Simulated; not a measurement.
FeS:
```cif
data_Fe2S2
_chemical_formula_sum 'Fe2 S2'
_space_group_name_H-M_alt 'P63/mmc'
_space_group_IT_number 194
_space_group_name_Hall '-P 6c 2c'
_cell_length_a 3.33009
_cell_length_b 3.33009
_cell_length_c 5.09016
_cell_angle_alpha 90.000
_cell_angle_beta 90.000
_cell_angle_gamma 120.000
loop_
_atom_site_label
_atom_site_type_symbol
_atom_site_symmetry_multiplicity
_atom_site_Wyckoff_symbol
_atom_site_fract_x
_atom_site_fract_y
_atom_site_fract_z
_atom_site_occupancy
Fe1 Fe 2 a 0.00000 0.00000 0.00000 1
S1 S 2 c 0.33333 0.66667 0.25000 1
```

Relaxed at zero pressure with plane-wave PAW PBE.

Question: The volume is raised by 3 % and shape and atoms relax at that volume. What pressure results, and how do the axes share the change?

Answer: -4.9 GPa; a 1.0 %, b 1.0 %, c 0.9 %; the energy rises by 6 meV/atom.

Question: Give the new structure.

Answer: 
Space group P6₃/mmc (No. 194); a = b = 3.3647 Å, c = 5.1356 Å, α = β = 90.00°, γ = 120.00°

| atom | site | symmetry | x | y | z |
|---|---|---|---|---|---|
| Fe | 2a | -3m. | 0.0000 | 0.0000 | 0.0000 |
| S | 2c | -6m2 | 0.3333 | 0.6667 | 0.2500 |

The phase is kept; no other phase was compared at this pressure.

Space group P6_3/mmc (NiAs type). The workflow started from an entry of the Crystallography Open Database (COD), which files this formula under 3 space groups. Its standing as an ambient phase is unchecked. The PBE relaxation kept the symmetry of its start; its stability against distortions is not shown here. The workflow began spin-polarised and lost its moments. The volume moved by -17 % from the start of the relaxation. The volume fell by over 15 % from the filed cell, which may lack light atoms or belong to other conditions.

Potentials: the later of the program's two PAW sets.
